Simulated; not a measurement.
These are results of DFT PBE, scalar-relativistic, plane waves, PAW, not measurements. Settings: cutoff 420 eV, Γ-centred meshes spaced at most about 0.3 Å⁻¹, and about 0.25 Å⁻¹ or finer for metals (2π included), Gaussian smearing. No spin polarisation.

These are static total energies at zero pressure.

Two forms of LiPtCl2 were relaxed alike.

A.

```cif
data_structure
_symmetry_space_group_name_H-M 'R-3m:H'
_symmetry_Int_Tables_number 166
_cell_length_a 3.3799
_cell_length_b 3.3799
_cell_length_c 22.3464
_cell_angle_alpha 90.000
_cell_angle_beta 90.000
_cell_angle_gamma 120.000
_cell_volume 221.07
loop_
_atom_site_label
_atom_site_type_symbol
_atom_site_symmetry_multiplicity
_atom_site_Wyckoff_symbol
_atom_site_fract_x
_atom_site_fract_y
_atom_site_fract_z
_atom_site_occupancy
Li1 Li 3 b 0.33333 0.66667 0.16667 1
Pt1 Pt 3 a 0.00000 0.00000 0.00000 1
Cl1 Cl 6 c 0.00000 0.00000 0.10251 1
```

B.

```cif
data_structure
_symmetry_space_group_name_H-M 'P-1'
_symmetry_Int_Tables_number 2
_cell_length_a 3.0320
_cell_length_b 5.2459
_cell_length_c 6.5332
_cell_angle_alpha 88.292
_cell_angle_beta 78.473
_cell_angle_gamma 89.997
_cell_volume 101.77
loop_
_atom_site_label
_atom_site_type_symbol
_atom_site_symmetry_multiplicity
_atom_site_Wyckoff_symbol
_atom_site_fract_x
_atom_site_fract_y
_atom_site_fract_z
_atom_site_occupancy
Li1 Li 1 c 0.00000 0.50000 0.00000 1
Pt1 Pt 1 d 0.50000 0.00000 0.00000 1
Cl1 Cl 2 i 0.60758 0.70512 0.75029 1
```

Question: Which form is favoured at zero pressure, and by what margin per atom?

Answer: A is lower, by 48 meV/atom. A has the delafossite type, space group R-3m (No. 166), 18.4 Å³/atom and no gap on its mesh; B has space group P-1 (No. 2), 25.4 Å³/atom and no gap. Counting Cl atoms around Li and Pt (those within 1.25 times the shortest such distance or 1.15 times the sum of covalent radii, 1.27 where that leaves under three), A has Li 6, Pt 2 and B has Li 4, Pt 2. Both come from invented guesses.

Weakly bound directions are ill-defined at this level, which has no dispersion term (P-1), and this can change margins and order among such cells. Spin–orbit coupling, which can matter for Pt, is left out. In R-3m, P-1 an odd number of electrons in the primitive cell allows no gap without spin; a larger cell or a magnetic state could open one. A magnetic state wasn't ruled out in cells without spin, among them R-3m, P-1. Cells relaxed within their symmetry can be saddle points.
